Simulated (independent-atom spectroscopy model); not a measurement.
# V: neutron scattering length density

Material: V, density 6.11 g/cm³ (nominal value). Calculated from tabulated bound coherent scattering lengths (real part) and cross sections, with absorption scaled as 1/v; nuclear scattering only.

Input settings:

```yaml
task: "neutron"
elements: ["V"]
counts: [1]
density: 6.11   # g/cm^3
wavelength: 1.798   # A
hydrogen: "none present"
```

Wavelength 1.798 Å.

```
Scattering length density                                : -0.320 × 10⁻⁶ Å⁻²
Critical q                                               : none (negative SLD)
Absorption coefficient                                   : 0.367 cm⁻¹
Incoherent coefficient                                   : 0.367 cm⁻¹
N × coherent cross section (no crystal structure)        : 0.00133 cm⁻¹
1/e length, absorption and incoherent                    : 13.6 mm
X-ray scattering length density at Cu Kα (rₑNΣf₁, Henke) : 47.0 × 10⁻⁶ Å⁻²
```
